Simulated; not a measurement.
K2FeCoC6N6:
```
CELL_PARAMETERS angstrom
      0.00000     5.03615     5.03615
      5.03615     0.00000     5.03615
      5.03615     5.03615     0.00000
ATOMIC_POSITIONS crystal
  K  0.75000 0.75000 0.75000
  K  0.25000 0.25000 0.25000
  Fe 0.00000 0.00000 0.00000
  Co 0.50000 0.50000 0.50000
  C  0.81305 0.18695 0.81305
  C  0.18695 0.81305 0.18695
  C  0.81305 0.18695 0.18695
  C  0.18695 0.81305 0.81305
  C  0.81305 0.81305 0.18695
  C  0.18695 0.18695 0.81305
  N  0.30383 0.69617 0.69617
  N  0.69617 0.30383 0.30383
  N  0.69617 0.30383 0.69617
  N  0.30383 0.69617 0.30383
  N  0.69617 0.69617 0.30383
  N  0.30383 0.30383 0.69617
```
The run started spin-polarised and ended ferromagnetic with low-spin Co: 1 μB per cell, about 0.84 μB on Co and almost none on Fe.

Relaxed with PBE.

Q: Which orbitals make up the states near the Fermi level in PBE (plane waves, PAW)?

A: Within 0.5 eV of the Fermi level: Co 3d 63 %, N 2p 16 %, N 2s 16 %. Projections are on Löwdin-orthogonalised atomic valence shells; empty p or d shells of many metals are not among them.

Q: Tabulate the density of states.

A: States/eV per cell of 16 atoms, in 0.25 eV bins, energy from the Fermi level.

```tsv
E (eV)	total	N 2p	C 2p	Fe 3d
-7.85	13.20	5.02	0.97	1.14
-7.60	0.30	0.13	0.08	0.00
-7.35	0.76	0.34	0.20	0.01
-7.10	2.00	0.92	0.48	0.03
-6.85	4.14	2.05	0.87	0.06
-6.60	1.76	0.72	0.61	0.03
-6.35	12.70	5.25	5.43	0.44
-6.10	19.61	6.06	6.97	3.48
-5.85	12.89	3.97	4.10	2.67
-5.60	13.38	4.75	5.92	1.56
-5.35	15.02	7.43	5.28	0.41
-5.10	6.51	3.51	2.16	0.16
-4.85	5.96	3.23	1.97	0.09
-4.60	13.02	7.51	4.74	0.10
-4.35	10.38	6.08	3.57	0.07
-4.10	9.17	4.98	3.08	0.03
-3.85	14.57	7.19	4.75	0.03
-3.60	1.77	0.83	0.56	0.00
-3.35	0.00	0.00	0.00	0.00
-3.10	0.00	0.00	0.00	0.00
-2.85	0.10	0.01	0.01	0.04
-2.60	2.11	0.26	0.20	0.82
-2.35	3.87	0.57	0.33	1.57
-2.10	5.34	0.87	0.40	2.25
-1.85	8.75	1.49	0.51	3.84
-1.60	10.81	1.96	0.37	5.38
-1.35	7.98	0.67	0.49	2.08
-1.10	7.93	0.41	0.62	1.34
-0.85	1.12	0.07	0.04	0.33
-0.60	0.00	0.00	0.00	0.00
-0.35	0.00	0.00	0.00	0.00
-0.10	5.17	0.77	0.06	0.13
0.15	2.83	0.47	0.07	0.01
0.40	0.00	0.00	0.00	0.00
0.65	0.00	0.00	0.00	0.00
0.90	0.00	0.00	0.00	0.00
1.15	1.83	0.15	0.01	0.12
1.40	6.17	0.66	0.09	0.14
1.65	0.00	0.00	0.00	0.00
1.90	0.00	0.00	0.00	0.00
2.15	0.06	0.00	0.00	0.00
2.40	0.45	0.01	0.01	0.00
2.65	7.83	0.36	0.81	2.75
2.90	12.09	1.43	2.26	3.50
3.15	21.47	6.30	8.82	2.46
3.40	20.05	6.19	9.54	0.74
3.65	11.05	3.20	4.87	0.24
3.90	14.13	4.46	6.59	0.18
4.15	10.80	3.19	4.55	0.07
4.40	5.11	0.67	1.03	0.03
4.65	1.55	0.18	0.42	0.01
```

Space group Fm-3m. The workflow started from a Materials Project entry (that database holds measured and hypothetical structures alike); the Crystallography Open Database files this formula in space group No. 225, but the cells were not matched. Whether it is the stable phase at ambient conditions was not checked. Symmetry was held in the PBE relaxation; its stability against distortions is not shown here. Spin order of the final state: ferromagnetic, chosen from 2 collinear starts compared on coarse meshes (ties went to the first, and starts can fall back to one state), not a proven ground state: both starts ended in the same low-spin state, and high-spin Co was not tried. No Hubbard U is applied.

Potentials: the later of the program's two PAW sets.
